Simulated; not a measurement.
SnSb:
Space group Fm-3m (No. 225); a = 6.1354 Å, b = 6.1354 Å, c = 6.1354 Å, α = 90.00°, β = 90.00°, γ = 90.00°

```csv
atom,site,symmetry,x,y,z
Sn,4a,m-3m,0.0000,0.0000,0.0000
Sb,4b,m-3m,0.5000,0.5000,0.5000
```
(The calculation used a cell of 2 atoms; values per cell refer to that cell.)

Relaxed with r²SCAN.

Task: Tabulate the valence density and the electron localisation function along the shortest Sn–Sb contact (3.07 Å), r²SCAN (plane waves, PAW).

Result: 

```csv
distance from Sn (Å),density (e/Å³),ELF
0.31,10.59,0.01
0.46,6.20,0.04
0.61,3.12,0.15
0.77,1.46,0.27
0.92,0.72,0.32
1.07,0.42,0.33
1.23,0.30,0.40
1.38,0.26,0.51
1.53,0.26,0.58
1.69,0.28,0.62
1.84,0.35,0.56
1.99,0.47,0.45
2.15,0.71,0.37
2.30,1.30,0.29
2.45,2.94,0.14
2.61,6.79,0.03
2.76,13.25,0.00
```

The density is the valence pseudo-density with augmentation charge, so density and ELF within about 1 Å of a nucleus are not all-electron values.

The workflow started from an entry of the Crystallography Open Database (COD), which files this formula under 2 space groups. Whether it is the stable phase at ambient conditions was not checked. The cell was relaxed with r²SCAN under the symmetry of its start; of distortions, only those at the zone centre were tested. Scalar-relativistic: spin–orbit coupling is off unless named, which matters more the heavier the elements.

Potentials: the later of the program's two PAW sets.
